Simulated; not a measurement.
IrW:
```
CELL_PARAMETERS angstrom
      4.45369     0.00000     0.00000
      0.00000     2.76748     0.00000
      0.00000     0.00000     4.82723
ATOMIC_POSITIONS crystal
  Ir 0.25000 0.50000 0.32328
  Ir 0.75000 0.50000 0.67672
  W  0.25000 0.00000 0.82752
  W  0.75000 0.00000 0.17248
```

Relaxed with r²SCAN. Special points in fractions of this cell's reciprocal vectors: Γ (0.000, 0.000, 0.000); X (0.500, 0.000, 0.000); S (0.500, 0.500, 0.000); Y (0.000, 0.500, 0.000); Z (0.000, 0.000, 0.500); U (0.500, 0.000, 0.500); R (0.500, 0.500, 0.500); T (0.000, 0.500, 0.500).

Task: List the band energies nearest the Fermi level at these points for DFT-r²SCAN with PAW potentials.

Result: In eV from the Fermi level; about four levels below and three above (degenerate sets whole), none deeper than 8.9 eV; points with the same levels are listed once.

```csv
k,below,above
Γ,-1.38 -1.26 -0.84 -0.08,0.36 2.72 3.51
X,-2.09 -2.09 -1.12 -1.12,0.31 0.31 1.81 1.81
S,-2.04 -2.04 -1.40 -1.40,0.00 0.00 2.14 2.14
Y,-1.35 -1.22 -1.07 -0.28,1.32 2.22 2.64
Z,-1.09 -0.88 -0.78 -0.69,1.02 1.92 2.33
U,-1.92 -1.92 -1.06 -1.06,1.77 1.77 1.78 1.78
R,-4.73 -4.73 -1.24 -1.24,0.34 0.34 0.51 0.51
T,-2.05 -1.25 -1.07 -0.63,2.03 2.28 2.49
```

Space group Pmma. The first step of the workflow began from a Materials Project structure, measured or hypothetical; the Crystallography Open Database files this formula in space group No. 51, but the cells were not matched. Its standing as an ambient phase is unchecked. Symmetry was held in the r²SCAN relaxation; whether a distortion lowers the energy is not shown. No spin polarisation was allowed. Scalar-relativistic: spin–orbit coupling is off unless named, which matters more the heavier the elements.

Potentials: the later of the program's two PAW sets.
